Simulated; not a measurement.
BaZrS₃ in space group Pnma (No. 62; Ba on 4c, Zr on 4b, S on 4c, S on 8d) under volume change, PBE in a plane-wave PAW code, shape and atoms relaxed at each volume.

```json
[
 {"V (Å³/atom)": "22.984", "E − E(relaxed) (meV/atom)": "52.6", "P (GPa)": "7.99", "gap on the k-mesh (eV)": "0.91"},
 {"V (Å³/atom)": "23.742", "E − E(relaxed) (meV/atom)": "22.2", "P (GPa)": "4.95", "gap on the k-mesh (eV)": "0.97"},
 {"V (Å³/atom)": "24.500", "E − E(relaxed) (meV/atom)": "5.3", "P (GPa)": "2.29", "gap on the k-mesh (eV)": "1.02"},
 {"V (Å³/atom)": "25.258", "E − E(relaxed) (meV/atom)": "0.0", "P (GPa)": "0.00", "gap on the k-mesh (eV)": "1.06"},
 {"V (Å³/atom)": "26.015", "E − E(relaxed) (meV/atom)": "4.8", "P (GPa)": "-1.96", "gap on the k-mesh (eV)": "1.09"},
 {"V (Å³/atom)": "26.773", "E − E(relaxed) (meV/atom)": "18.1", "P (GPa)": "-3.63", "gap on the k-mesh (eV)": "1.10"},
 {"V (Å³/atom)": "27.531", "E − E(relaxed) (meV/atom)": "38.7", "P (GPa)": "-5.05", "gap on the k-mesh (eV)": "1.09"}
]
```

**Question.** What does a third-order Birch–Murnaghan fit give for V₀, B₀ and B′?

**Answer.** V₀ = 25.26 Å³/atom, B₀ = 70.1 GPa, B′ = 4.0.

Symmetry was held in the PBE relaxation. The run is not spin-polarised. Spin–orbit coupling is left out wherever it is not named.

Potentials: the later of the program's two PAW sets.
